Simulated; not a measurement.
FeBiO3:
```yaml
crystal:
  lattice:
    - [5.20163, 0.00000, 0.00000]
    - [0.00000, 5.20163, 0.00000]
    - [0.00000, 0.00000, 4.76896]
  atoms:
    - { symbol: Fe, position: [0.00000, 0.00000, 0.47489] }
    - { symbol: Fe, position: [0.50000, 0.50000, 0.47489] }
    - { symbol: Bi, position: [0.00000, 0.50000, 0.04086] }
    - { symbol: Bi, position: [0.50000, 0.00000, 0.04086] }
    - { symbol: O, position: [0.50000, 0.50000, 0.85952] }
    - { symbol: O, position: [0.00000, 0.00000, 0.85952] }
    - { symbol: O, position: [0.25000, 0.75000, 0.33336] }
    - { symbol: O, position: [0.25000, 0.25000, 0.33336] }
    - { symbol: O, position: [0.75000, 0.25000, 0.33336] }
    - { symbol: O, position: [0.75000, 0.75000, 0.33336] }
```
The run is spin-polarised; directions of the spins, atom by atom: ↓ ↑ 0 0 ↑ ↓ 0 0 0 0.

Relaxed with PBEsol. Special points in fractions of this cell's reciprocal vectors: Γ (0.000, 0.000, 0.000); X (0.000, 0.500, 0.000); M (0.500, 0.500, 0.000); Z (0.000, 0.000, 0.500); R (0.000, 0.500, 0.500); A (0.500, 0.500, 0.500).

List the band energies nearest the valence-band maximum at these points for PBEsol in a plane-wave PAW code.

In eV from the valence-band maximum; about four levels below and three above (degenerate sets whole), none deeper than 8.9 eV; points with the same levels are listed once.

```json
[
 {"k": "Γ ↑", "below": "-1.37 -1.37 -1.23 0.00", "above": "0.41 1.48 1.48"},
 {"k": "X ↑", "below": "-1.58 -1.18 -0.78 -0.73", "above": "0.64 1.30 1.68"},
 {"k": "M ↑", "below": "-1.05 -0.93 -0.87 -0.87", "above": "0.98 1.17 1.53"},
 {"k": "Z ↑", "below": "-1.59 -1.59 -0.39 0.00", "above": "0.80 0.91 1.30 1.30"},
 {"k": "R ↑", "below": "-1.48 -1.21 -0.45 -0.31", "above": "0.79 1.30 1.46"},
 {"k": "A ↑", "below": "-0.75 -0.75 -0.74 -0.48", "above": "0.83 1.53 1.53"}
]
```

Space group P4mm. The first step of the workflow began from a Materials Project structure, measured or hypothetical; the Crystallography Open Database copy checked does not list it. It is not the phase usual at ambient conditions (space group No. 161). Symmetry was held in the PBEsol relaxation, as lowered by the spin order. At this level the phase is dynamically unstable (imaginary phonons). Spin order of the final state: antiferromagnetic, chosen from 5 collinear starts compared on coarse meshes (ties went to the first, and starts can fall back to one state), not a proven ground state. No Hubbard U is applied. Point labels and valley counts follow the cell and symmetry of the run, lower than the named group. Spin–orbit coupling is left out wherever it is not named.

Potentials: the earlier of the program's two PAW sets. The files were generated under PBE; for other functionals the program regenerates the frozen cores, and for LDA and PBEsol the local potential too.
